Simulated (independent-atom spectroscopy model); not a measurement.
# Angle-resolved photoemission from 0.99 nm Ir on GaAs

Model calculation of the angle-resolved photoelectron peak ratio of a uniform film on a substrate, with effective attenuation lengths from TPP-2M inelastic mean free paths (nominal band gaps) corrected for elastic scattering by the single-scattering albedo, Dirac-Hartree-Slater cross sections, magic-angle geometry in the dipole approximation. Angles are from the surface normal. Film Ir (20.97 g/cm³) on GaAs (5.32 g/cm³), photon energy 1486.7 eV, peaks Ir 4d5/2 (film) and Ga 2p3/2 (substrate).

Attenuation lengths: 1.05 nm for the film peak in the film, 0.503 nm for the substrate peak in the film and 0.826 nm in the substrate.

The ratio is R = R∞·[1 − exp(−d/(L_f cos θ))]/exp(−d/(L_s cos θ)), with L_f and L_s the first two lengths and R∞ = 1.918 the ratio of the bulk signals, which holds the third.

| emission angle (°) | film/substrate ratio |
| --- | --- |
| 0 | 8.38 |
| 10 | 8.72 |
| 20 | 9.87 |
| 30 | 12.3 |
| 40 | 17.7 |
| 45 | 22.8 |
| 50 | 31.5 |
| 55 | 47.8 |
